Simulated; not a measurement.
## Energy ranking of Ga2PN structures

Level of theory: DFT PBE, scalar-relativistic, plane waves, PAW. All cells share a 420 eV cutoff and Γ-centred k meshes spaced at most about 0.3 Å⁻¹ (about 0.25 or finer for metals, 2π included). No spin polarisation.

The zero of energy is the elements' standard structures at the same level (N₂ as a molecule); no fitted shifts are applied. The references include black phosphorus.

All energies are static (0 K, no zero-point motion). The comparison covers the computed candidates alone. The k mesh leaves some 4 meV/atom of noise in the energy of each metallic cell. Kohn–Sham gaps at this level usually fall short of measured ones. The zero gap of P-4m2 at 16.0 Å³/atom, R3m, P3m1 may come from the functional, which often closes small gaps. The reference form of P is held partly by dispersion forces, which this level lacks.

Invented guesses were relaxed alike, and ends that match in structure were merged. ΔE counts from the first row. Coordination counts N or P atoms around Ga (for each partner element, those within 1.25 times its shortest distance or 1.15 times the sum of covalent radii, where it is the nearest in units of that sum or under 1.3). The ends were matched against large subsets of the Crystallography Open Database and the Materials Project, so a missing match doesn't prove that a structure is unreported.

```csv
#,reached from,type and space group,atoms,Å³/atom,coordination,ΔE (meV/atom),gap on mesh (eV),in databases
1,a cell proposed by chemical analogy,I-42d (No. 122),8,15.8,Ga 4,0,1.13,no match
2,a cell proposed by chemical analogy,P-4m2 (No. 115),8,15.8,Ga 4,56,0.42,no match
3,a cell proposed by chemical analogy,P-4m2 (No. 115),4,16.0,Ga 4,96,0.00,no match
4,a cell proposed by chemical analogy,R3m (No. 160),4,16.2,Ga 4,127,0.00,no match
5,a cell proposed by chemical analogy,P3m1 (No. 156),4,16.1,Ga 4,129,0.00,no match
```

The lowest: Space group I-42d (No. 122), tetragonal, a = 5.046 Å, c = 9.900 Å. Ga is surrounded by 2 N at 2.02 Å and 2 P at 2.35 Å; P has 4 Ga at 2.35 Å; N is surrounded by 4 Ga at 2.02 Å. Its energy over the elements is −0.300 eV/atom. It lies below the elements, which doesn't yet make it stable against other compounds or structures. An observed structure of this formula, if there is one, may be missing.

```
Ga P N
1.0
    -2.52320    2.52320    4.94980
     2.52320   -2.52320    4.94980
     2.52320    2.52320   -4.94980
Ga P N
4 2 2
Cartesian
  1.2616 0.9706 3.7123
  1.2616 1.5526 -1.2374
  -0.9706 1.2616 6.1872
  3.4938 1.2616 1.2374
  0.0000 0.0000 0.0000
  0.0000 2.5232 2.4749
  0.0000 0.0000 4.9498
  2.5232 0.0000 2.4749
```

The second: Space group P-4m2 (No. 115), tetragonal, a = 3.585 Å, c = 9.867 Å. Ga on a site of symmetry 2mm is surrounded by 2 N at 2.07 Å and 2 P at 2.32 Å; Ga on a site of symmetry -4m2 has 4 N at 2.04 Å; around P lie 4 Ga at 2.31–2.32 Å; N is surrounded by 4 Ga at 2.04–2.07 Å; 1 more site not described. Counting N or P atoms around Ga, the first and the second both have Ga 4. Cells relaxed within their symmetry can be saddle points.

```xyz
8
Lattice="3.5848 0.0000 0.0000 0.0000 3.5848 0.0000 0.0000 0.0000 9.8669" Properties=species:S:1:pos:R:3 pbc="T T T"
Ga    1.7924    1.7924    2.9225
Ga    1.7924    1.7924    6.9444
Ga    0.0000    0.0000    4.9335
Ga    0.0000    0.0000    0.0000
P     1.7924    0.0000    8.4109
P     0.0000    1.7924    1.4561
N     1.7924    0.0000    3.9576
N     0.0000    1.7924    5.9094
```

Some structure types and database cells were kept out of the candidates from the start, so a known form may be missing.
